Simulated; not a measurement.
HoAs:
```
CELL_PARAMETERS angstrom
      0.00000     2.89573     2.89573
      2.89573     0.00000     2.89573
      2.89573     2.89573     0.00000
ATOMIC_POSITIONS crystal
  Ho 0.50000 0.50000 0.50000
  As 0.00000 0.00000 0.00000
```
Starting moments (μB, in the order of the atoms Ho As): 4.0 0.0.

Relaxed with r²SCAN.

**Question.** Which orbitals make up the states near the Fermi level at the r²SCAN level (PAW)?

**Answer.** Within 0.5 eV of the Fermi level: Ho 4f 92 %, Ho 5d 5 %. Projections are on Löwdin-orthogonalised atomic valence shells; empty p or d shells of many metals are not among them.

**Question.** Tabulate the density of states.

**Answer.** States/eV per cell of 2 atoms, in 0.25 eV bins, energy from the Fermi level.

```
E (eV)  total  Ho 4f  Ho 5d  As 4p
------  -----  -----  -----  -----
-7.85    0.00   0.00   0.00   0.00
-7.60    0.00   0.00   0.00   0.00
-7.35    0.00   0.00   0.00   0.00
-7.10    0.00   0.00   0.00   0.00
-6.85    0.00   0.00   0.00   0.00
-6.60    0.00   0.00   0.00   0.00
-6.35    0.00   0.00   0.00   0.00
-6.10    0.00   0.00   0.00   0.00
-5.85    4.20   4.16   0.00   0.01
-5.60   11.80  11.70   0.01   0.01
-5.35    0.00   0.00   0.00   0.00
-5.10    0.00   0.00   0.00   0.00
-4.85    0.01   0.00   0.00   0.00
-4.60   11.15  10.80   0.10   0.17
-4.35    1.38   1.03   0.12   0.18
-4.10    0.69   0.05   0.22   0.35
-3.85    1.23   0.05   0.36   0.66
-3.60    1.49   0.06   0.39   0.85
-3.35    1.63   0.09   0.33   1.01
-3.10    1.29   0.17   0.21   0.80
-2.85    4.43   3.52   0.18   0.66
-2.60    8.85   7.68   0.32   0.76
-2.35    2.37   0.18   0.69   1.40
-2.10    3.51   0.12   1.24   2.06
-1.85    3.55   0.19   1.19   2.10
-1.60    2.25   0.12   0.69   1.38
-1.35    1.69   0.12   0.45   1.07
-1.10    1.27   0.12   0.29   0.83
-0.85    0.75   0.10   0.15   0.49
-0.60    0.28   0.05   0.06   0.17
-0.35    0.10   0.00   0.03   0.07
-0.10    0.09   0.00   0.04   0.05
0.15     0.49   0.28   0.17   0.04
0.40    10.99  10.44   0.39   0.12
0.65     0.89   0.59   0.19   0.10
0.90     4.26   3.91   0.22   0.12
1.15     0.46   0.08   0.28   0.08
1.40     0.52   0.04   0.37   0.09
1.65     0.65   0.03   0.50   0.10
1.90     0.77   0.02   0.60   0.11
2.15     0.89   0.02   0.70   0.12
2.40     1.01   0.01   0.78   0.13
2.65     1.17   0.01   0.91   0.14
2.90     1.34   0.01   1.04   0.14
3.15     1.44   0.01   1.13   0.13
3.40     1.68   0.01   1.31   0.14
3.65     1.92   0.01   1.48   0.15
3.90     2.27   0.01   1.69   0.18
4.15     2.73   0.01   2.01   0.22
4.40     3.21   0.00   2.25   0.26
4.65     2.68   0.00   1.82   0.24
```

Space group Fm-3m (rock salt). The workflow started from an entry of the Crystallography Open Database (COD). Its standing as an ambient phase is unchecked. The cell was relaxed with r²SCAN under the symmetry of its start; its stability against distortions is not shown here. Magnetic state: ferromagnetic, the only order run, not a proven ground state. The cell computed holds one magnetic atom, so no antiferromagnetic order was within reach. Caveat: open 4f shells can settle in a state that is not the lowest. Other orbital occupations within this spin state were not tried. No Hubbard U is applied. Spin–orbit coupling is left out wherever it is not named.

Potentials: the later of the program's two PAW sets.
